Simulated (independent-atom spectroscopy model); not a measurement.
LaMnSi₂: ion backscattering

Material: LaMnSi₂, density 5.503 g/cm³ (from a cell in the Crystallography Open Database). Simulated ion backscattering from a thin film (Rutherford cross sections with L'Ecuyer screening, mean atomic weights, no energy loss or resonances); ideal resolution, and atoms about as light as the ion give no peak.

Conditions: 1.5 MeV ⁴He ions, scattering angle 170°.

| energy (keV) | assignment | relative intensity | kinematic factor | cross section (b/sr) |
| --- | --- | --- | --- | --- |
| 849 | Si | 11.8 | 0.5657 | 0.439 |
| 1123 | Mn | 19.3 | 0.7485 | 1.44 |
| 1338 | La | 100.0 | 0.8919 | 7.48 |

Question: How do the shares of the listed intensity compare with the atomic fractions?

Answer: La: 76.3 % of the intensity, 25.0 % of the atoms; Mn: 14.7 % of the intensity, 25.0 % of the atoms; Si: 9.0 % of the intensity, 50.0 % of the atoms. The Rutherford cross section grows roughly as Z².
